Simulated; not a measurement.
AgI (zinc blende, F-43m), DFT-r²SCAN with PAW potentials: ε∞ = 4.63, cell volume 71.11 Å³. Infrared-active transverse modes:

```json
[
 {"ω_TO (cm⁻¹)": "96.3", "oscillator strength S_xx (e²/amu)": "0.02583"}
]
```

Task: Compute the static dielectric constant.

Result: Each mode adds (4.921e7/V) S/ω²: 1.93. So ε0 = 6.56.

Task: What LO frequency does the Lyddane–Sachs–Teller relation give?

Result: ω_LO = ω_TO √(ε0/ε∞) = 115 cm⁻¹.

The cell was relaxed with r²SCAN under the symmetry of its start; phonons on a q-mesh show no instability. The run is not spin-polarised. Spin–orbit coupling is left out wherever it is not named.

Potentials: the later of the program's two PAW sets.
